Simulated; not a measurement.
P in space group I4_132 (No. 214; P on 8a) at seven volumes, the unnamed program at the PBEsol level (PAW), scaled uniformly. One row is withheld.

```json
[
 {"V (Å³/atom)": "24.878", "P (GPa)": "5.77"},
 {"V (Å³/atom)": "25.698", "P (GPa)": "3.32"},
 {"V (Å³/atom)": "26.518", "P (GPa)": "1.45"},
 {"V (Å³/atom)": "27.339", "P (GPa)": "0.00"},
 {"V (Å³/atom)": "28.159", "P (GPa)": "-1.13"},
 {"V (Å³/atom)": "28.979", "P (GPa)": "?"},
 {"V (Å³/atom)": "29.799", "P (GPa)": "-2.57"}
]
```

**Question.** Fit the shown pressures and predict the withheld one.

**Answer.** Third-order Birch–Murnaghan: P = (3/2)B₀(x^(7/2) − x^(5/2))[1 + (3/4)(B′ − 4)(x − 1)] with x = (V₀/V)^(2/3). Least squares on the six rows gives V₀ = 27.331 Å³/atom, B₀ = 42.49 GPa, B′ = 8.01. At V = 28.979, x = 0.9617 and P = -1.96 GPa. The run itself gave -1.98 GPa.

The start of the workflow was typed in or built on a structure type; neither database checked (COD, Materials Project) lists it. It is not the phase usual at ambient conditions (space group No. 64). The PBEsol relaxation kept the symmetry of its start. At this level the phase is dynamically unstable (imaginary phonons). The volume moved by 30 % from the start of the relaxation.

Potentials: the earlier of the program's two PAW sets. The files were generated under PBE; for other functionals the program regenerates the frozen cores, and for LDA and PBEsol the local potential too.
